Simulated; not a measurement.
SiC (rock salt, space group No. 225), PBE (plane waves, PAW), all energies at zero smearing, with the estimated change up to a 700 eV cutoff added, with one set of potentials and settings (totals compare only within such a set). Cell of 2 atoms (1 C, 1 Si): -885.689 eV.

| element | reference phase | E (eV/atom) |
|---|---|---|
| C | P6_3/mmc, 4 atoms in the cell | -250.9479 |
| Si | Fd-3m, 2 atoms in the cell | -635.8096 |

Formation energy per atom, worked out: (-885.689 − 1×(-250.9479) − 1×(-635.8096))/2 = 0.534 eV/atom (52 kJ per mol of atoms), at 0 K, without zero-point energy or fitted corrections.

Space group Fm-3m (rock salt). This is a known high-pressure phase of the composition, computed here at zero pressure and temperature. Symmetry was held in the PBE relaxation; whether a distortion lowers the energy is not shown. Its formation energy is positive at this level, so the cell may be metastable or incomplete. The references are the lowest solids computed at this level, not always the standard phases.

Potentials: the later of the program's two PAW sets.
